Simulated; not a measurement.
Si3N4:
```yaml
crystal:
  lattice:
    - [-3.22121, 3.22121, 3.22121]
    - [3.22121, -3.22121, 3.22121]
    - [3.22121, 3.22121, -3.22121]
  atoms:
    - { symbol: N, position: [0.56248, 0.56248, 0.56248] }
    - { symbol: N, position: [0.43752, 0.50000, 0.00000] }
    - { symbol: N, position: [0.50000, 0.00000, 0.93752] }
    - { symbol: N, position: [0.00000, 0.43752, 0.50000] }
    - { symbol: N, position: [0.93752, 0.50000, 0.00000] }
    - { symbol: N, position: [0.06248, 0.06248, 0.06248] }
    - { symbol: N, position: [0.00000, 0.93752, 0.50000] }
    - { symbol: N, position: [0.50000, 0.00000, 0.43752] }
    - { symbol: Si, position: [0.25000, 0.12500, 0.87500] }
    - { symbol: Si, position: [0.87500, 0.25000, 0.12500] }
    - { symbol: Si, position: [0.75000, 0.37500, 0.62500] }
    - { symbol: Si, position: [0.62500, 0.75000, 0.37500] }
    - { symbol: Si, position: [0.12500, 0.87500, 0.25000] }
    - { symbol: Si, position: [0.37500, 0.62500, 0.75000] }
```

Relaxed with r²SCAN. Special points in fractions of this cell's reciprocal vectors: Γ (0.000, 0.000, 0.000); H (0.500, -0.500, 0.500); N (0.000, 0.000, 0.500); P (0.250, 0.250, 0.250).

**Question.** List the band energies nearest the valence-band maximum at these points for r²SCAN (plane waves, PAW).

**Answer.** In eV from the valence-band maximum; about four levels below and three above (degenerate sets whole), none deeper than 8.9 eV; points with the same levels are listed once.

| k | below | above |
|---|---|---|
| Γ | -0.16 -0.16 -0.16 -0.08 | 5.28 5.28 5.39 5.39 5.39 |
| H | -1.98 -1.98 -1.98 -1.98 -1.98 -1.98 -1.25 -1.25 | 6.11 6.11 6.11 6.11 6.11 6.11 |
| N | -1.31 -1.31 -0.02 -0.02 | 5.65 5.65 6.74 6.74 |
| P | -0.56 -0.56 -0.56 -0.56 | 6.47 6.47 7.41 7.41 7.41 7.41 |

Space group I-43d. The workflow started from an entry of the Crystallography Open Database (COD), which files this formula under 4 space groups. It is not the phase usual at ambient conditions (space group No. 176). The r²SCAN relaxation kept the symmetry of its start; its stability against distortions is not shown here.

Potentials: the earlier of the program's two PAW sets. The files were generated under PBE; for other functionals the program regenerates the frozen cores, and for LDA and PBEsol the local potential too.
